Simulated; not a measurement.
C:
```yaml
crystal:
  lattice:
    - [-2.43779, 3.90574, 1.60766]
    - [2.43779, -3.90574, 1.60766]
    - [2.43779, 3.90574, -1.60766]
  atoms:
    - { symbol: C, position: [0.41155, 0.00000, 0.91155] }
    - { symbol: C, position: [0.58845, 0.50000, 0.58845] }
    - { symbol: C, position: [0.58845, 0.00000, 0.08845] }
    - { symbol: C, position: [0.41155, 0.50000, 0.41155] }
    - { symbol: C, position: [0.44881, 0.87563, 0.57317] }
    - { symbol: C, position: [0.80246, 0.87563, 0.92683] }
    - { symbol: C, position: [0.55119, 0.12437, 0.42683] }
    - { symbol: C, position: [0.19754, 0.12437, 0.07317] }
```

Relaxed with PBEsol. Plane-wave PAW PBEsol gives no gap.

Problem. What gap does HSE06 give on the same cell (PAW)?

Solution. 0.29 eV. The hybrid was solved on a coarser mesh and at special points; its gap is the smallest among all of these. On such a mesh it can open a false gap in a semimetal.

```
k   v1 PBEsol  c1 PBEsol  v1 HSE06  c1 HSE06
--  ---------  ---------  --------  --------
Γ       -0.89       0.71         ?         ?
X       -0.54       1.77         ?         ?
S       -1.36       1.14     -1.74      1.46
R       -0.30       0.62         ?         ?
T       -1.45       1.65     -1.84      2.02
W       -2.24       2.33     -2.76      2.84
Σ0      -0.61       0.86     -0.90      1.14
Λ0      -1.01       1.50         ?         ?
```

Problem. Top valence (v1) and lowest conduction level (c1) in eV from each method's valence maximum (which need not be a listed point): supply the withheld HSE06 values.

Solution. 
- Λ0, v1 HSE06: -1.38
- Λ0, c1 HSE06: 1.91
- X, v1 HSE06: -1.02
- X, c1 HSE06: 2.25
- Γ, v1 HSE06: -1.41
- Γ, c1 HSE06: 0.78
- R, v1 HSE06: -0.53
- R, c1 HSE06: 0.88

Cost on shared cores: the PBEsol run (SCF on a 15×15×15 mesh, then bands and DOS) around 2.5 core-minutes (rough), the HSE06 run (SCF on 6×6×6, then a few points) around 3 core-minutes (rough); the tasks are unlike.

Space group Imma. The start of the workflow was typed in or built on a structure type; neither database checked (COD, Materials Project) lists it. It is not the phase usual at ambient conditions (space group No. 194, 227). Symmetry was held in the PBEsol relaxation; of distortions, only those at the zone centre were tested.

Potentials: the earlier of the program's two PAW sets. The files were generated under PBE; for other functionals the program regenerates the frozen cores, and for LDA and PBEsol the local potential too.
